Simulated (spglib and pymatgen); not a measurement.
## SrTe: a form to analyse

The cell below is in an arbitrary setting: basis, origin, orientation and order of atoms are not standard.

```
SrTe
1.0
   -3.35584    -3.35584     0.00000
    0.00000    -3.35584    -3.35584
    3.35584     3.35584     6.71167
Sr Te
1 1
Direct
  0.72380   0.34797   0.13171
  0.22380   0.34797   0.63171
```

### Question
What is the symmetry of this crystal? Give space group, standard cell and sites.

### Answer
Cubic, point group m-3m, Pearson symbol cF8, rock salt structure; the primitive cell holds 2 atoms. Sites, in one of the equivalent choices of origin:

Space group Fm-3m (No. 225); a = b = c = 6.712 Å, α = β = γ = 90.00°

| atom | site | symmetry | x | y | z |
|---|---|---|---|---|---|
| Sr | 4a | m-3m | 0.0000 | 0.0000 | 0.0000 |
| Te | 4b | m-3m | 0.5000 | 0.5000 | 0.5000 |

Structure: Materials Project mp-1958, relaxed with DFT. Worked out with spglib and pymatgen to 0.01 Å.
